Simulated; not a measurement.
In plane-wave PAW LDA, SrZrO₃ in the cubic perovskite structure (Pm-3m) relaxes to a = 4.096 Å. Sr has 12 nearest neighbours from 2.90 Å (cuboctahedral); Zr has 6 nearest neighbours from 2.05 Å (octahedral). Against the elements it lies at -3.42 eV/atom, with no fitted shifts.

The Kohn–Sham gap is 3.32 eV (indirect). The valence maximum lies at R and the conduction minimum at Γ.

The bulk modulus is 177 GPa. The relaxed-ion elastic constants in GPa are C11 = 372, C12 = 79.1, C44 = 75.7. The elastic constants imply a Debye temperature near 587 K. Perturbation theory gives ε∞ = 4.62. Born charges are Sr +2.57, Zr +5.99, O -2.85 e. The phonon dispersion is unstable, down to 194i cm⁻¹. Without the LO–TO term the highest mode at Γ lies at 595 cm^-1.

The first step of the workflow began from a Materials Project structure, measured or hypothetical; the Crystallography Open Database files this formula in space group No. 221, but the cells were not matched. Its standing as an ambient phase is unchecked. Symmetry was held in the LDA relaxation. No spin polarisation was allowed. The references are the lowest solids computed at this level, not always the standard phases (solids in place of the gases). Spin–orbit coupling is left out wherever it is not named.

Potentials: the later of the program's two PAW sets.
